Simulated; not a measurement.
Input and command of a calculation (plane waves; scalar-relativistic PAW potentials unless the input names others):

```yaml
crystal:
  lattice:
    - [3.5201658294, 0.0, 0.0]
    - [-1.7600829147, 3.0485530338, 0.0]
    - [0.0, 0.0, 5.40411622]
  atoms:
    - { symbol: "Y", position: [0.0, 0.0, 0.0] }
    - { symbol: Sc, position: [0.3333333333, 0.6666666667, 0.5] }
basis:
  ecutwfc: 420
kpoints:
  mp_grid: { grid: [15, 15, 10] }
hamiltonian:
  xc: pbe96
scf:
  occupations: { method: gaussian, width: 0.15 }
  max_iter: 60
output:
  forces: true
  eigenvalues: true
  stress: true
```

```bash
dft run input.yaml --threads 1 --pin off --max-ram 1228MiB --backend cpu --events-out ev --progress --plain --runs-dir out
```

Problem. Will this input run?

Solution. The program refuses it, because of an unknown functional (hamiltonian.xc: "lda" → "pbe96"). With the sound run's settings it is accepted.

Abridged log:
```
Error: YAML parse error: error: line 14 column 7: hamiltonian.xc: unknown variant `pbe96`, expected one of `lda`, `lda-pw`, `pw92`, `pbe`, `pbesol`, `rpbe`, `revpbe`, `blyp`, `pbe0`, `revpbe0`, `b3lyp`, `b3lyp5`, `hse06`, `wpbeh`, `hiss`, `lc_wpbe`, `cam_b3lyp`, `hf`, `r2scan`, `r2scanh`, `r2scan0`, `r2scan50`
  --> <input>:14:7
   |
12 |   mp_grid: { grid: [15, 15, 10] }
13 | hamiltonian:
14 |   xc: pbe96
   |       ^ hamiltonian.xc: unknown variant `pbe96`, expected one of `lda`, `lda-pw`, `pw92`, `pbe`, `pbesol`, `rpbe`, `revpbe`, `blyp`, `pbe0`, `revpbe0`, `b3lyp`, `b3lyp5`, `hse06`, `wpbeh`, `hiss`, `lc_wpbe`, `cam_b3lyp`, `hf`, `r2scan`, `r2scanh`, `r2scan0`, `r2scan50`
15 | scf:
16 |   occupations: { method: gaussian, width: 0.15 }
   |
```